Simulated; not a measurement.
Y2C:
```xyz
3
Lattice="3.5434 0.0000 0.0000 -1.7717 3.0687 0.0000 0.0000 0.0000 6.1942" Properties=species:S:1:pos:R:3 pbc="T T T"
C      0.0000     0.0000     0.0000
Y      0.0000     2.0458     1.3406
Y      1.7717     1.0229     4.8536
```

Relaxed with PBEsol. Special points in fractions of this cell's reciprocal vectors: Γ (0.000, 0.000, 0.000); M (0.500, 0.000, 0.000); K (0.333, 0.333, 0.000); A (0.000, 0.000, 0.500); L (0.500, 0.000, 0.500); H (0.333, 0.333, 0.500).

### Question
List the band energies nearest the Fermi level at these points for the unnamed program at the PBEsol level (PAW).

### Answer
In eV from the Fermi level; about four levels below and three above (degenerate sets whole), none deeper than 8.9 eV; points with the same levels are listed once.

| k | below | above |
|---|---|---|
| Γ | -3.64 -2.11 -1.42 -1.42 | 1.84 2.31 2.31 |
| M | -3.24 -1.61 -1.36 -0.72 | 0.07 0.67 4.17 |
| K | -2.23 -2.23 -1.45 -0.06 | 0.26 0.26 3.65 3.65 |
| A | -4.17 -1.46 -1.46 -1.01 | 0.73 2.07 2.07 |
| L | -3.24 -1.68 -1.27 -0.27 | 0.24 0.36 3.37 |
| H | -8.54 -2.39 -2.39 -1.57 | 0.61 0.61 0.83 |

Space group P-3m1 (anti-CdI2 type). A made-up cell: these elements were put on the sites of a structure type; neither database checked (COD, Materials Project) lists it. COD files the formula under space group No. 166, so this cell is another polymorph or a model. Its standing as an ambient phase is unchecked. The cell was relaxed with PBEsol under the symmetry of its start; of distortions, only those at the zone centre were tested. The run is not spin-polarised. Scalar-relativistic: spin–orbit coupling is off unless named, which matters more the heavier the elements.

Potentials: the earlier of the program's two PAW sets. The files were generated under PBE; for other functionals the program regenerates the frozen cores, and for LDA and PBEsol the local potential too.
